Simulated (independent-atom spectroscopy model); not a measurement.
Model calculation of the specular X-ray reflectivity by Parratt recursion with Névot-Croce roughness and Henke factors; no beam divergence or background; θ is the grazing angle of incidence, not 2θ. Photon energy 8047.8 eV (λ = 1.5406 Å).

Question: A film of Ta lies on GaN (density 6.15 g/cm³, roughness 0.54 nm). What thickness, density and surface roughness give this curve?

(θ (°), log₁₀ R): (0.100, -0.01), (0.150, -0.02), (0.200, -0.03), (0.250, -0.04), (0.300, -0.05), (0.350, -0.07), (0.400, -0.10), (0.450, -0.15), (0.500, -0.28), (0.550, -0.72), (0.600, -1.43), (0.650, -1.18), (0.700, -1.25), (0.750, -1.65), (0.800, -2.27), (0.850, -2.09), (0.900, -1.89), (0.950, -1.95), (1.000, -2.25), (1.050, -2.76), (1.100, -2.82), (1.150, -2.54), (1.200, -2.47), (1.250, -2.60), (1.300, -2.93), (1.350, -3.32), (1.400, -3.22), (1.450, -3.00), (1.500, -2.97), (1.550, -3.10), (1.600, -3.40), (1.650, -3.70), (1.700, -3.61), (1.750, -3.44), (1.800, -3.40), (1.850, -3.52), (1.900, -3.77), (1.950, -4.01), (2.000, -3.97), (2.050, -3.84)

Answer: The curve was made with thickness 14 nm, density 16 g/cm³ and roughness 0.28 nm. In a fit the fringe spacing fixes the thickness, the fringe contrast, and the critical angle where the film's is the higher one, the density, and the decay at high angle the roughness. Three successive clear minima on this grid, from 1.35° to 1.95°, give λ/(2Δsin θ) ≈ 15 nm without a refraction correction.
